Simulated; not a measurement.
Given:

InSe:
Space group C2/m (No. 12); a = 11.698 Å, b = 4.104 Å, c = 4.836 Å, α = γ = 90.00°, β = 110.13°

| atom | site | symmetry | x | y | z |
|---|---|---|---|---|---|
| In | 4i | m | 0.3875 | 0.5000 | 0.0411 |
| Se | 4i | m | 0.3409 | 0.0000 | 0.3437 |
(The calculation used a cell of 4 atoms; values per cell refer to that cell.)

This is the r²SCAN+D4-relaxed structure.

Problem. All from r²SCAN+D4 (plane waves, PAW), unless another level is named. Estimate the Bader charges.

Solution. In +0.83, Se -0.83 e.

The first step of the workflow began from a Materials Project structure, measured or hypothetical; the Crystallography Open Database copy checked does not list it. It is not the phase usual at ambient conditions (space group No. 194). The cell was relaxed with r²SCAN+D4 under the symmetry of its start; whether a distortion lowers the energy is not shown.

Potentials: the later of the program's two PAW sets.
